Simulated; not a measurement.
CsCl:
```
CELL_PARAMETERS angstrom
      0.00000     3.53847     3.53847
      3.53847     0.00000     3.53847
      3.53847     3.53847     0.00000
ATOMIC_POSITIONS crystal
  Cs 0.00000 0.00000 0.00000
  Cl 0.50000 0.50000 0.50000
```

The unnamed program at the PBE level (PAW) gives a gap of 4.84 eV without spin–orbit coupling, maximum at X, minimum at Γ.

### Question
What happens when spin–orbit coupling is switched on?

### Answer
The gap decreases by 0.07 eV, to 4.77 eV; maximum at X, minimum at Γ.

### Question
Give the electron effective mass with spin–orbit coupling.

### Answer
0.42 mₑ (isotropic).

### Question
Give the hole effective mass with spin–orbit coupling.

### Answer
1.4, 1.4, 14 mₑ (principal values).

Space group Fm-3m (rock salt). The workflow started from a Materials Project entry (that database holds measured and hypothetical structures alike); the Crystallography Open Database files this formula in space group No. 225, but the cells were not matched. It is not the phase usual at ambient conditions (space group No. 221). The PBE relaxation kept the symmetry of its start; phonons on a q-mesh show no instability.

Potentials: the later of the program's two PAW sets.
